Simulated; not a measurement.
WS2:
```cif
data_S8W4
_chemical_formula_sum 'S8 W4'
_space_group_name_H-M_alt 'C2/m'
_space_group_IT_number 12
_space_group_name_Hall '-C 2y'
_cell_length_a 13.03347
_cell_length_b 3.18626
_cell_length_c 5.67790
_cell_angle_alpha 90.000
_cell_angle_beta 112.506
_cell_angle_gamma 90.000
loop_
_space_group_symop_operation_xyz
  'x, y, z'
  '-x, -y, -z'
  '-x, y, -z'
  'x, -y, z'
  'x+1/2, y+1/2, z'
  '-x+1/2, -y+1/2, -z'
  '-x+1/2, y+1/2, -z'
  'x+1/2, -y+1/2, z'
loop_
_atom_site_label
_atom_site_type_symbol
_atom_site_symmetry_multiplicity
_atom_site_Wyckoff_symbol
_atom_site_fract_x
_atom_site_fract_y
_atom_site_fract_z
_atom_site_occupancy
S1 S 4 i 0.14176 0.00000 0.82419 1
S2 S 4 i 0.10700 0.50000 0.29095 1
W1 W 4 i 0.24375 0.00000 0.29530 1
```
(The calculation used a cell of 6 atoms; values per cell refer to that cell.)

Relaxed at zero pressure with plane-wave PAW PBEsol.

Problem. The volume is raised by 6 % and shape and atoms relax at that volume. What pressure results, and how do the axes share the change?

Solution. -0.6 GPa; a 5.3 %, b -0.3 %, c -0.1 %; the energy rises by 2 meV/atom.

Problem. Give the new structure.

Solution. 
Space group C2/m (No. 12); a = 13.7232 Å, b = 3.1773 Å, c = 5.6750 Å, α = γ = 90.00°, β = 111.07°

| atom | site | symmetry | x | y | z |
|---|---|---|---|---|---|
| S | 4i | m | 0.1474 | 0.0000 | 0.8308 |
| S | 4i | m | 0.1150 | 0.5000 | 0.2986 |
| W | 4i | m | 0.2442 | 0.0000 | 0.2958 |

The phase is kept; no other phase was compared at this pressure.

The start of the workflow was typed in or built on a structure type; neither database checked (COD, Materials Project) lists it. It is not the phase usual at ambient conditions (space group No. 194). Symmetry was held in the PBEsol relaxation; whether a distortion lowers the energy is not shown. The workflow began spin-polarised and lost its moments. A crystal of weakly bound layers computed without a dispersion correction: the cell and the soft elastic constants depend strongly on that. Scalar-relativistic: spin–orbit coupling is off unless named, which matters more the heavier the elements.

Potentials: the earlier of the program's two PAW sets. The files were generated under PBE; for other functionals the program regenerates the frozen cores, and for LDA and PBEsol the local potential too.
